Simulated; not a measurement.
## Formation energy of CsCl-type RaS

The computed numbers are results of LDA, scalar-relativistic (no spin polarisation) in a plane-wave PAW code at 600 eV, Γ-centred 6×6×6 mesh, 0.05 eV Gaussian smearing. The datasets are the program's generated set soft_2.

This is a trial structure: the heavier alkaline earths' oxides and chalcogenides take the rock-salt structure.

Symmetry: Pm-3m, No. 221, cubic system. Conventional cell: a = 3.833 Å, b = 3.833 Å, c = 3.833 Å, α = 90.00°, β = 90.00°, γ = 90.00°. Around Ra (site symmetry m-3m) lie 8 S at 3.32 Å. Around S (site symmetry m-3m) lie 8 Ra at 3.32 Å. (Shells end 15 % past the nearest neighbour.)

The elements were computed in their standard states with the same datasets, cutoff and functional (metals past bismuth relaxed, though not below 94.5 % of their measured volumes, the rest of the way estimated from pressure and bulk modulus). Absolute energies hang on the potentials; compare differences alone.

Energy of the relaxed cell (2 atoms, smearing extrapolated to zero): -15880.852 eV. Elements, in eV/atom: Ra -15007.531, S -869.493.

Task: What is the formation energy?

Result: [-15880.852 − (1 × -15007.531 + 1 × -869.493)] / 2 = -1.91 eV/atom, or -185 kJ per mole of atoms.

The value is for 0 K, without zero-point energy. Uncorrected semilocal values for oxides, chalcogenides and halides often miss by tenths of an eV an atom. A negative value shows stability against the elements alone, not against other compounds or structures.

Formal charges Ra²⁺, S²⁻ balance and leave closed shells on every ion, so a band insulator is expected, and the gap is 1.55 eV.

Semilocal functionals underestimate band gaps, commonly by a third or more. Spin–orbit coupling, which matters for such heavy elements, is left out.

Run times: 5 of the runs behind this (LDA single point; inputs of 2 atoms) took 1.4 to 5.2 s of wall time each (median 1.6 s), on 4 threads (processor not recorded). Launch command: `dft run input.yaml --threads 4 --pin off --max-ram 4096MiB --backend cpu --events-out ev --progress --plain --runs-dir out`. The program was a development build.
